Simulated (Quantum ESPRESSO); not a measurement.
```yaml
crystal:
  lattice:
    - [4.03483, 0.00000, 0.00000]
    - [0.00000, 4.03483, 0.00000]
    - [0.00000, 0.00000, 3.91498]
  atoms:
    - { symbol: K, position: [0.50000, 0.50000, 0.50000] }
    - { symbol: Ta, position: [0.00000, 0.00000, 0.00000] }
    - { symbol: O, position: [0.00000, 0.50000, 0.00000] }
    - { symbol: O, position: [0.50000, 0.00000, 0.00000] }
    - { symbol: O, position: [0.00000, 0.00000, 0.50000] }
```
The cell was made here from a computed Materials Project entry: strained by -2 % along the cube axis and by +1 % across it, atoms relaxed (PBE without dispersion, pw.x of a modified build of Quantum ESPRESSO, symmetry kept). The parent is KTaO3 in Pm-3m. Stability against distortions was not tested. The run has no spin polarisation.

A lattice sum over point charges, one formal value an element (K +1, Ta +5, O -2), with no Sternheimer factor, costs far less than a self-consistent run. Taken along the main axis of each site's self-consistent tensor, it gives:

```
site             V along that axis, point charges (a.u.)
---------------  ---------------------------------------
K (atom 1)                                        -0.002
Ta (atom 2)                                       -0.012
O1 (atoms 3, 4)                                    0.277
O2 (atom 5)                                        0.315
```

How do the values of PBE PAW (JTH datasets; density from pw.x of Quantum ESPRESSO, gradients reconstructed from it by a script) compare?


```tsv
site	Vzz, PAW (a.u.)	PAW over point charges
K	-0.028	–
Ta	-1.642	140
O1	0.281	1.0
O2	0.093	0.3
```
  Cores are frozen. Against all-electron runs on small test molecules, this scheme's |Vzz| missed by +10 % on K, −2 to +6 % on O. Ta had no test against all-electron runs. Spin–orbit coupling is left out, a limit on Ta.
